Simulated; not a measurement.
An input (plane waves, PAW) for RaGe2 (AlB2-type structure) that has something wrong with it:

```yaml
crystal:
  lattice:
    - [8.68761293, 0.0, 0.0]
    - [-4.34380647, 7.5236935, 0.0]
    - [0.0, 0.0, 9.57429675]
  atoms:
    - { symbol: Ra, position: [0.0, 0.0, 0.0] }
    - { symbol: Ge, position: [0.3333333333333, 0.6666666666667, 0.5] }
    - { symbol: Ge, position: [0.6666666666667, 0.3333333333333, 0.5] }
basis:
  ecutwfc: 600
  ecutrho_ratio: 5
kpoints:
  mp_grid: { grid: [8, 8, 8] }
hamiltonian:
  xc: pbe
scf:
  occupations: { method: gaussian, width: 0.05 }
  max_iter: 80
output:
  forces: true
  stress: true
```

Launched as:
```sh
dft run input.yaml --threads 2 --pin off --max-ram 3072MiB --backend cpu --events-out ev --progress --plain --runs-dir out
```

Problem. What is wrong with it?

Solution. A lattice typed in bohr. Against the sound input: crystal.lattice: [[8.68761293, 0.0, 0.0], [-4.34380647, 7.5236935, 0.0], [0.0, 0.0, 9.57429675]] (the cap on iterations is only a precaution).

What the program printed:

```
SCF iter   1: F=—  HF=-23940.648655 eV  |F-HF|=—  |Δ(HF+E_count)|=         —  Δρ=9.58e-3  dr2=7.62e0  ethr=3.10e-3  ⟨swp⟩=7.4  Hψ=6029  notcnv=0
SCF iter   2: F=—  HF=-23948.344861 eV  |F-HF|=—  |Δ(HF+E_count)|=    7.70e0  Δρ=3.63e-2  dr2=8.86e1  ethr=3.10e-3  ⟨swp⟩=6.1  Hψ=3608  notcnv=0  recentre
SCF iter   3: F=—  HF=-23939.511077 eV  |F-HF|=—  |Δ(HF+E_count)|=    8.83e0  Δρ=4.20e-3  dr2=1.55e0  ethr=3.10e-3  ⟨swp⟩=3.2  Hψ=2693  notcnv=3  defer=1
SCF iter   4: F=—  HF=-23939.471920 eV  |F-HF|=—  |Δ(HF+E_count)|=   3.92e-2  Δρ=3.11e-3  dr2=3.38e-1  ethr=3.10e-3  ⟨swp⟩=1.6  Hψ=1831  notcnv=0
SCF iter   5: F=—  HF=-23939.455427 eV  |F-HF|=—  |Δ(HF+E_count)|=   1.65e-2  Δρ=2.05e-3  dr2=3.25e-1  ethr=7.04e-4  ⟨swp⟩=2.7  Hψ=1847  notcnv=0
SCF iter   6: F=—  HF=-23939.457281 eV  |F-HF|=—  |Δ(HF+E_count)|=   1.85e-3  Δρ=2.12e-3  dr2=3.80e-1  ethr=6.77e-4  ⟨swp⟩=1.2  Hψ=1730  notcnv=0
SCF iter   7: F=—  HF=-23939.430916 eV  |F-HF|=—  |Δ(HF+E_count)|=   2.64e-2  Δρ=8.49e-4  dr2=4.93e-2  ethr=6.77e-4  ⟨swp⟩=1.0  Hψ=1400  notcnv=0
SCF iter   8: F=—  HF=-23939.426181 eV  |F-HF|=—  |Δ(HF+E_count)|=   4.74e-3  Δρ=4.15e-4  dr2=5.69e-3  ethr=1.03e-4  ⟨swp⟩=1.0  Hψ=1401  notcnv=0
...
SCF iter  11: F=—  HF=-23939.425582 eV  |F-HF|=—  |Δ(HF+E_count)|=   5.84e-5  Δρ=3.93e-5  dr2=4.19e-5  ethr=3.20e-7  ⟨swp⟩=2.0  Hψ=1550  notcnv=0
SCF iter  12: F=—  HF=-23939.425583 eV  |F-HF|=—  |Δ(HF+E_count)|=   1.45e-6  Δρ=9.20e-6  dr2=1.23e-6  ethr=8.74e-8  ⟨swp⟩=2.0  Hψ=1558  notcnv=0
SCF iter  13: F=—  HF=-23939.425585 eV  |F-HF|=—  |Δ(HF+E_count)|=   1.37e-6  Δρ=5.51e-6  dr2=1.12e-6  ethr=1.30e-9  ⟨swp⟩=6.2  Hψ=5615  notcnv=0
SCF iter  14: F=-23939.425585 eV  HF=-23939.425585 eV  |F-HF|=5.31e-8  |Δ(HF+E_count)|=   3.74e-8  Δρ=2.33e-6  dr2=8.98e-8  ethr=1.30e-9  ⟨swp⟩=3.2  Hψ=4665  notcnv=0
```

```
SCF 1 converged in 14 iterations: F = -23939.425585 eV  dr2 = 8.98e-8
SCF converged after 14 iterations
Free energy (F): -23939.425585 eV
E sigma→0 (E₀):  -23939.413706 eV
Entropy (-TS):   -0.023757 eV (-7.919 meV/atom)
Fermi energy:    -1.233604 eV
--- Forces (eV/Å), atoms counted from 1 ---
  atom   1  Ra     0.00000000     0.00000000     0.00000000
  atom   2  Ge     0.00000000     0.00000000     0.00000000
  atom   3  Ge     0.00000000     0.00000000     0.00000000
--- Stress (GPa, compression-positive) ---
       -0.866540       0.000000       0.000000
        0.000000      -0.866540       0.000000
        0.000000       0.000000      -0.449550
  P = ⅓ Tr σ = -0.7275 GPa (-7.275 kbar)
```

The run converged all the same, so nothing but a comparison shows the fault. Its energy lies 3277 meV/atom from the sound one. It ran for 33 s on 2 threads of Intel(R) Xeon(R) 6975P-C (Granite Rapids) (shared host), peak memory 2.6 GiB. The run before the change (PBE, 600 eV, 8×8×8 mesh) gave:

```tsv
run	P (GPa)	gap on the mesh (eV)	cell moment (μB)	largest force component (eV/Å)
sound	0.0	metal	–	0.000
spoiled	-0.7	metal	–	0.000
```

The start was a prototype's sites filled with these elements, not a measured cell.
